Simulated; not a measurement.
## Structures of Rh2C: which is lowest?

Plane-wave DFT with scalar-relativistic PAW potentials, cutoff 420 eV, Γ-centred meshes chosen by cell and gap, Gaussian smearing with energies taken to zero width. Every cell was relaxed (cell and atoms) in a run of its own, within the symmetry of its start. Functional: PBEsol.

Relaxed structures (starts from databases or built by putting these elements on another compound's sites):
A. Pnnm, 6 atoms in the computed cell, a = 4.710 Å, b = 4.718 Å, c = 3.080 Å; sites (symmetry × multiplicity) Rh ..m × 4, C ..2/m × 2; start: built
B. P6_3/mmc, 6 atoms in the computed cell, a = 3.340 Å, c = 7.383 Å; sites (symmetry × multiplicity) Rh -3m. × 2 + -6m2 × 2, C -6m2 × 2; start: built

Problem. Rank them by energy. Could pressure change the order?

Solution.
| structure | group | E − E(lowest) (meV/atom) | V (Å³/atom) | gap on mesh (eV) |
| --- | --- | --- | --- | --- |
| A | Pnnm | 0.0 | 11.41 | 0.00 |
| B | P6_3/mmc | 563 | 11.89 | 0.00 |

A is lowest, 563 meV/atom under B. The lowest is also the densest of these, so pressure wouldn't bring one of the others in at first order. Other structures may lie lower than all of these, and vibrations aren't counted.

Cost: of two timed runs behind this (PBEsol cell relaxation; inputs of 6 atoms), the shorter took 62 s of wall time and the longer 1.9 min, on one thread of Arm Neoverse V1 or Arm Neoverse V2. Launch command: `dft run input.yaml --threads 1 --pin off --max-ram 2560MiB --backend cpu --events-out ev --progress --plain --runs-dir out`. The hosts were shared, and the program was a development build.
